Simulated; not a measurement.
With plane-wave PAW PBEsol, GaAs in the rock salt structure (Fm-3m) relaxes to a = 5.304 Å. As has 6 nearest neighbours from 2.65 Å (octahedral); Ga has 6 nearest neighbours from 2.65 Å (octahedral). Against the elements it lies at -0.046 eV/atom, with no fitted shifts.

Electronic character: metallic (no gap). Gap from PBEsol with spin–orbit coupling: none (metallic).

An equation-of-state fit gives a bulk modulus of 81.5 GPa. The relaxed-ion elastic constants in GPa are C11 = 161, C12 = 42.3, C44 = 13.8. The elastic constants imply a Debye temperature near 254 K. The highest mode at Γ lies at 127 cm⁻¹.

The start of the workflow was typed in or built on a structure type; neither database checked (COD, Materials Project) lists it. It is not the phase usual at ambient conditions (space group No. 216). Symmetry was held in the PBEsol relaxation; of distortions, only those at the zone centre were tested. As this level gives no gap, shear constants depend on the k-mesh and smearing (Fermi–Dirac, 0.1 eV here). As this level gives no gap, phonon frequencies hold no LO–TO term and depend on the k-mesh and smearing (Fermi–Dirac, 0.1 eV here). The references are the lowest solids computed at this level, not always the standard phases. Spin–orbit coupling is left out wherever it is not named.

Potentials: the earlier of the program's two PAW sets. The files were generated under PBE; for other functionals the program regenerates the frozen cores, and for LDA and PBEsol the local potential too.
